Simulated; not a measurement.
# Structure optimisation: iron, hcp

Method: DFT, RPBE, plane waves (420 eV) with PAW, scalar-relativistic. (PAW data from PBE, frozen cores regenerated.)

k-point mesh 14×14×8, Fermi-Dirac smearing 0.05 eV, starting moments 2.50 ×2 μB. Cell and atoms relax.

Starting structure:

```yaml
crystal:
  lattice:
    - [2.5537576109, 0.0, 0.0]
    - [-1.2768788055, 2.2116189662, 0.0]
    - [0.0, 0.0, 4.1702861787]
  atoms:
    - { symbol: Fe, position: [0.3333333333, 0.6666666667, 0.25], spin: 2.5 }
    - { symbol: Fe, position: [0.6666666667, 0.3333333333, 0.75], spin: 2.5 }
hamiltonian:
  xc: rpbe
  pseudopotentials:
    kind: paw
    paw:
      Fe: "pseudopotentials/Fe.paw"
basis:
  ecutwfc: 420
  fft_grid_basis: typed
kpoints:
  mp_grid: { grid: [14, 14, 8], shift: [0, 0, 0] }
magnetization:
  spin_polarized: true
scf:
  occupations: { method: fermi_dirac, width: 0.05 }
relax:
  max_steps: 60
  f_tol: 0.01
  cell: {}
output:
  write_density: true
  write_potential: true
  elf: true
  volumetric_format: npy
```

Q: The pressure at the start is 8.8 GPa. By how much does the volume change?

A: From 11.78 to 12.42 Å³ per atom, 5.4 %. The final cell has a = 2.545 Å, c = 4.429 Å (c/a = 1.741).

Q: How much energy does the relaxation gain?

A: 37.6 meV per atom.

Q: Which magnetic state does it end in?

A: ferromagnetic, net 2.59 μB per atom; moments 2.63 ×2 μB.

Timing: the RPBE relaxation behind this (2 atoms in its input) took 34 s (wall time) on 2 threads (processor not recorded). The program was a development build.
